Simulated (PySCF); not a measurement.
A molecule has these computed properties:

```
Item                                                                                                     Result
---------------------------------------------------------------------------------------------------  ----------
orbital gap (PBE/def2-TZVPD, PySCF; gas phase, geometry PBE0-D3(BJ)/def2-TZVP)                          1.93 eV
highest occupied level (PBE/def2-TZVPD, PySCF; gas phase, geometry PBE0-D3(BJ)/def2-TZVP)              -5.76 eV
orbital gap (HF/def2-TZVPD, PySCF; gas phase, geometry PBE0-D3(BJ)/def2-TZVP)                           8.63 eV
dipole moment (r2SCAN/def2-TZVPD, PySCF; gas phase, geometry PBE0-D3(BJ)/def2-TZVP)                      4.28 D
mean static polarisability (r2SCAN/def2-TZVPD, PySCF; gas phase, geometry PBE0-D3(BJ)/def2-TZVP)     64.4 bohr³
dipole moment (HF/def2-TZVPD, PySCF; gas phase, geometry PBE0-D3(BJ)/def2-TZVP)                          6.30 D
mean static polarisability (PBE/def2-TZVPD, PySCF; gas phase, geometry PBE0-D3(BJ)/def2-TZVP)        66.5 bohr³
highest occupied level (HF/def2-TZVPD, PySCF; gas phase, geometry PBE0-D3(BJ)/def2-TZVP)               -9.02 eV
mean static polarisability (CAM-B3LYP/def2-TZVPD, PySCF; gas phase, geometry PBE0-D3(BJ)/def2-TZVP)  61.0 bohr³
```

**Question.** To which candidate do these values belong?
A) CuI (SMILES [Cu][I])
B) H3ITi (SMILES [TiH3][I])
C) H2AlI (SMILES [AlH2][I])
D) I2Sb+ (SMILES [I][Sb+][I])

**Answer.** A, CuI (SMILES [Cu][I]). The others differ: I2Sb+ (SMILES [I][Sb+][I]) has highest occupied level -11.58 eV (PBE/def2-TZVPD, PySCF; gas phase, geometry PBE0-D3(BJ)/def2-SVP) and mean static polarisability 105 bohr³ (CAM-B3LYP/def2-TZVPD, PySCF; gas phase, geometry PBE0-D3(BJ)/def2-SVP); H3ITi (SMILES [TiH3][I]) has orbital gap 3.05 eV (PBE/def2-TZVPD, PySCF) and highest occupied level -7.40 eV (PBE/def2-TZVPD, PySCF); H2AlI (SMILES [AlH2][I]) has dipole moment 1.35 D (HF/def2-TZVPD, PySCF; gas phase, geometry PBE-D3(BJ)/def2-TZVP) and orbital gap 10.81 eV (HF/def2-TZVPD, PySCF; gas phase, geometry PBE-D3(BJ)/def2-TZVP).
